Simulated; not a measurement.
In r²SCAN in a plane-wave PAW code, Ga₂Pt in the fluorite or antifluorite type structure (Fm-3m) relaxes to a = 5.934 Å. Pt has 8 nearest neighbours from 2.57 Å (cubic). Its formation energy from the elements is -633 meV/atom, with no fitted shifts.

Electronic character: metallic (no gap).

The first step of the workflow began from a Materials Project structure, measured or hypothetical; the Crystallography Open Database files this formula in space group No. 225, but the cells were not matched. Whether it is the stable phase at ambient conditions was not checked. Symmetry was held in the r²SCAN relaxation; whether a distortion lowers the energy is not shown. No spin polarisation was allowed. The references are the lowest solids computed at this level, not always the standard phases. Spin–orbit coupling is left out wherever it is not named.

Potentials: the earlier of the program's two PAW sets. The files were generated under PBE; for other functionals the program regenerates the frozen cores, and for LDA and PBEsol the local potential too.
